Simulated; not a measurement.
ScAu, in the lowest among the structures calculated here: Pm-3m (No. 221), cP2, CsCl type; a = b = c = 3.356 Å, α = β = γ = 90.00°; Sc 1b (0.500, 0.500, 0.500); Au 1a (0.000, 0.000, 0.000). The numbers are results of PBEsol (plane waves to 420 eV, PAW, scalar-relativistic), not measurements. Element references, the lowest calculated here: Au (Fm-3m), Sc (P6₃/mmc).

**Question.** What is the computed formation energy of this Pm-3m form of ScAu from the elements (PBEsol)?

**Answer.** -0.83 eV/atom.

Static energies, no anion corrections, no zero-point energy. Values are rounded to 0.01 eV/atom. Spin-orbit coupling is missing from these energies, which matters for elements this heavy. The compounds carry no spin polarisation.
